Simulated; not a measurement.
# How far is this NbIn2P3 from the hull?

Computed with DFT PBE, scalar-relativistic, plane waves, PAW. All cells share a 420 eV cutoff and Γ-centred k meshes spaced at most about 0.3 Å⁻¹ (about 0.25 or finer for metals, 2π included). Spin is collinear in cells that carry moments; the others ran without spin or lost their moments.

Formation energies are uncorrected and refer to the elements' standard structures at the same level. The references include black phosphorus.

Temperature and zero-point effects are left out. The reference form of P is held partly by dispersion forces, which this level lacks. Another magnetic order may lie lower.

The competitors are the elements and 10 reference phases of this chemical system (from databases or known types, among them InP, InP3, Nb2P, Nb3In, Nb3P, Nb5P3, Nb7P4, NbIn), relaxed at the same level; other known phases may be missing.

The candidate was reached from: ZrCo3B2 type (P6/mmm).

```cif
data_structure
_symmetry_space_group_name_H-M 'P6/mmm'
_symmetry_Int_Tables_number 191
_cell_length_a 5.1580
_cell_length_b 5.1580
_cell_length_c 5.3106
_cell_angle_alpha 90.000
_cell_angle_beta 90.000
_cell_angle_gamma 120.000
_cell_volume 122.36
loop_
_atom_site_label
_atom_site_type_symbol
_atom_site_symmetry_multiplicity
_atom_site_Wyckoff_symbol
_atom_site_fract_x
_atom_site_fract_y
_atom_site_fract_z
_atom_site_occupancy
In1 In 2 c 0.33333 0.66667 0.00000 1
Nb1 Nb 1 a 0.00000 0.00000 0.00000 1
P1 P 3 g 0.50000 0.00000 0.50000 1
```

Question: Into what would it decompose?

Answer: Its formation energy is 0.783 eV/atom. The lowest competing mixture at this composition is this:

```csv
phase,space group,source,share of atoms,ΔE_f (eV/atom)
InP,F-43m (No. 216),Materials Project,0.6667,-0.245
NbP,I4_1md (No. 109),Materials Project,0.3333,-1.039
```

The mixture lies at -0.510 eV/atom, and the candidate lies 1.29 eV/atom above it. The candidate matches no cell in the subsets of the Crystallography Open Database and the Materials Project at hand. A phase this far over the hull is unlikely to be made. It carries parallel moments up to 0.9 μB.
